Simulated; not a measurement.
## Property card for two-dimensional Ta

Ta:
```xyz
1
Lattice="2.7349 0.0000 0.0000 -1.3674 2.3685 0.0000 0.0000 0.0000 26.0000" Properties=species:S:1:pos:R:3 pbc="T T F"
Ta     0.0000     0.0000    13.0000
```
The layer is periodic in x and y and isolated along z.

Method: PBE in a plane-wave PAW code. Lattice and atoms are relaxed at this level; other levels are named.

### Structure

| Item | Value |
|---|---|
| In-plane lattice | a = 2.735 Å |
| Distance between the outermost nuclei | 0.00 Å |

### Electronic structure

| Property | Value |
|---|---|
| Electronic character | metallic |
| Work function | 5.08 eV |
| Gap with spin–orbit coupling | none |

Space group P6/mmm (flat triangular-type). The layer was typed in or built on a layer type; whether it exists free-standing was not checked. It is flat by the symmetry kept. The cell was relaxed with PBE under the symmetry of its start; whether a distortion lowers the energy is not shown. The workflow began spin-polarised and lost its moments. The cell computed holds one atom, so no antiferromagnetic order was within reach. Spin–orbit coupling is left out wherever it is not named.

Potentials: the later of the program's two PAW sets.
